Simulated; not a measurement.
NaFeO2-type CsCmSe₂: what the numbers say

Level of theory: DFT, PBEsol, scalar-relativistic, collinear spin; plane waves to 420 eV with PAW datasets, 6×6×6 k-mesh, Gaussian smearing of 0.05 eV. The datasets are the program's generated set soft_2.

The start was a prototype's sites filled with these elements, not a measured cell.

The relaxed structure (symmetry read at 0.01 Å). Symmetry: R-3m, No. 166, trigonal system. Conventional cell: a = 4.265 Å, b = 4.265 Å, c = 24.689 Å, α = 90.00°, β = 90.00°, γ = 120.00°. Cs (site symmetry -3m) is surrounded by 6 Se at 3.55 Å. Around Cm (site symmetry -3m) lie 6 Se at 2.91 Å. Around Se (site symmetry 3m) lie 3 Cm at 2.91 Å. (Neighbours are counted to 15 % beyond the shortest distance.)

Task: Should it be a metal or an insulator?

Result: Formal charges Cs⁺, Cm³⁺, Se²⁻ leave Cm³⁺ with an open 5f⁷ shell. A part-filled shell gives a gap only if something splits it: here on each such atom exchange fills one spin channel and leaves the other empty, so the half-filled shell acts almost as a closed one, and the gap is 1.06 eV.

Task: What kind of gap is it?

Result: It is indirect: 1.06 eV, against 1.31 eV for the smallest direct gap. Within 0.6 eV of the edges the projected states are 76 % Se 4p at the top of the valence band and 93 % Cm 5f at the bottom of the conduction band. Without a U the empty f levels lie too low, so this edge is partly the functional's doing; with a U it could pass to the Cm d band and the gap widen.

Task: What moment should the f shell carry?

Result: Hund's first rule gives Cm³⁺ with 7 f electrons 7 unpaired spins, a spin moment of 7 μB; the run has 6.66 μB on Cm (atomic spheres) and 7.20 f electrons on orthogonalised orbitals. The moment is close to the ion's, so in this run the shell is localised and nearly fully polarised.

Task: What fixes the bond lengths?

Result: Shannon's ionic radii give a check on the bond lengths: Cs⁺ with 6 neighbours 1.67 Å + Se²⁻ 1.98 Å = 3.65 Å against a computed mean of 3.55 Å; Cm³⁺ with 6 neighbours 0.97 Å + Se²⁻ 1.98 Å = 2.95 Å against a computed mean of 2.91 Å. Sums and bonds agree within 3 %, so ion sizes set the bond lengths.

All results together:

| Property | Result |
| --- | --- |
| Volume | 32.41 Å³/atom |
| Band gap | 1.06 eV |
| Smallest direct gap | 1.31 eV (over both spins) |
| Magnetic state | ferromagnetic (the only order tried) |
| Site spin moments | Cm 6.66 μB |
| Spin moment of the cell | 7.00 μB |
| f electrons (orthogonalised atomic orbitals) | Cm 7.20 |

Semilocal functionals without a U place occupied f levels too high and empty ones too low, so gaps that touch them come out too small. Scalar-relativistic only: spin–orbit splittings of the heavy atoms' levels are missing. The run wasn't fully tested for a lower electronic state. Site moments are of spin, integrated over atomic spheres. No antiparallel order was tried.

Timing: the run behind this (4 atoms in its input, 3 SCF iterations) took 27 s of wall time on 4 threads (processor not recorded). Launch command: `dft run input.yaml --threads 4 --pin off --max-ram 4096MiB --backend cpu --events-out ev --progress --plain --runs-dir out`. The program was a development build.
